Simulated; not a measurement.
The slice is one period of a {100} plane through atoms; its size isn't given.

The numbers are results of r2SCAN (plane waves to 500 eV, PAW, scalar-relativistic), not measurements. Near the nuclei the fields are pseudised (PAW); where an atom keeps semicore shells as valence, they peak there.

```
|****++==--::::..          ..::::--==++**|
|++++====--::....          ....::--====++|
|======--::::..              ..::::--====|
|------::::....              ....::::----|
|::::::::......      ..      ......::::::|
|::::........  ..::--==--::..  ........::|
|......      ..--++******++--..      ....|
|            ::++##%%%%%%##++::          |
|            --**%%@@@@@@%%**--          |
|          ..==**%%@@@@@@%%**==..        |
|            --**%%@@@@@@%%**--          |
|            ::++##%%%%%%##++::          |
|......      ..--++******++--..      ....|
|::::........  ..::--==--::..  ........::|
|::::::::......      ..      ......::::::|
|------::::....              ....::::----|
|======--::::..              ..::::--====|
|++++====--::....          ....::--====++|
|****++==--::::..          ..::::--==++**|
|****++==--::::..          ..::::--==++**|
```
Scale: ten equal steps from -1.20 (start of ' ') to 0.98 (end of '@'), in the order ' .:-=+*#%@'. Values: log₁₀ of the valence density in e/Å³. The map has 20 points along u (two characters each, u = 0 at the left) and 20 along v (v = 0 in the bottom row). The scale is logarithmic, as a density can span decades between atoms and voids.

```
|xxxxxx999999996633110011336699999999xxxx|
|xxxx9999999988662200000022668899999999xx|
|9999999999997733110000001133779999999999|
|9999999999883300000000000000338899999999|
|9999999988330000000000000000003388999999|
|9999887733000000001122110000000033778899|
|7777663300000011447788774411000000336677|
|333322110000004488xxxxxx8844000000112233|
|1111000000001177xxxxxxxxxx77110000000011|
|0000000000002288xxxxxxxxxx88220000000000|
|1111000000001177xxxxxxxxxx77110000000011|
|333322110000004488xxxxxx8844000000112233|
|7777663300000011447788774411000000336677|
|9999887733000000001122110000000033778899|
|9999999988330000000000000000003388999999|
|9999999999883300000000000000338899999999|
|9999999999997733110000001133779999999999|
|xxxx9999999988662200000022668899999999xx|
|xxxxxx999999996633110011336699999999xxxx|
|xxxxxx999999997733110011337799999999xxxx|
```
Scale: ten equal steps from 0.01 (start of '0') to 1.00 (end of '9'), in the order '0123456789'. Values: electron localisation function (ELF). The map has 20 points along u (two characters each, u = 0 at the left) and 20 along v (v = 0 in the bottom row). Points within 0.4 Å of a nucleus are blanked (x), as the pseudised field means little there.

**Question.** Which relaxed crystal do these maps come from?
A) hypothetical BeTe (rock salt)
B) NaH (rock salt)
C) ZrC (rock salt)
D) LiH (rock salt)

**Answer.** D, LiH (rock salt). Atoms on the slice: Li at (0.50, 0.50); H at (0.00, 0.00)

All were relaxed with their symmetry unable to fall. BeTe was placed on the rocksalt prototype; in this space group it isn't among the measured cells at hand, so it is a hypothetical phase, unless it forms under other conditions; the measured ambient cells at hand have space group No. 216. Spin-orbit coupling is left out. ZrC is run without spin polarisation.
